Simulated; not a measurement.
Q: Name crystals whose computed values (the unnamed program at the PBE level (PAW)) fall in these windows: electron conductivity mass (mₑ) 0.15 to 0.20; B₀ by P(V) fit (GPa) 56 to 74; gap (eV) 1.7 to 2.3.

A: 

```
crystal                          electron conductivity mass (mₑ)  B₀ by P(V) fit (GPa)  gap (eV)
-------------------------------  -------------------------------  --------------------  --------
ZnS, P3m1 (Pearson symbol hP16)                             0.17                  69.3      2.04
ZnS, R3m (Pearson symbol hR10)                              0.17                  69.2      2.06
```
Others may fit too.

Not the usual ambient phase: ZnS, P3m1 (Pearson symbol hP16); ZnS, R3m (Pearson symbol hR10). All cells were relaxed under the symmetry of their starts (and spin orders); stability against distortions was not tested throughout.

Potentials: the later of the program's two PAW sets.
